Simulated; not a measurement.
Au:
```xyz
1
Lattice="2.7106 0.0000 0.0000 -1.3553 2.3475 0.0000 0.0000 0.0000 26.0000" Properties=species:S:1:pos:R:3 pbc="T T F"
Au     0.0000     0.0000    13.0000
```
The layer is periodic in x and y and isolated along z.

Relaxed with r²SCAN+D4. Special points in fractions of this cell's reciprocal vectors: Γ (0.000, 0.000, 0.000); M (0.500, 0.000, 0.000); K (0.333, 0.333, 0.000).

**Question.** List the band energies nearest the Fermi level at these points for plane-wave PAW r²SCAN+D4 with spin–orbit coupling.

**Answer.** In eV from the Fermi level; about four levels below and three above (degenerate sets whole), none deeper than 8.9 eV; … stands for higher levels left out; points with the same levels are listed once.

```json
[
 {"k": "Γ", "below": "-1.59 -1.59 -1.01 -1.01", "above": "1.51 1.51 5.70 5.70"},
 {"k": "M", "below": "-1.68 -1.68 -0.26 -0.26", "above": "2.21 2.21 …"},
 {"k": "K", "below": "-3.12 -3.12 -1.89 -1.89", "above": "…"}
]
```

Space group P6/mmm (flat triangular-type). The layer was typed in or built on a layer type; whether it exists free-standing was not checked. It is flat by the symmetry kept. Symmetry was held in the r²SCAN+D4 relaxation; whether a distortion lowers the energy is not shown. The pairwise dispersion correction was not fitted to metals.

Potentials: the later of the program's two PAW sets.
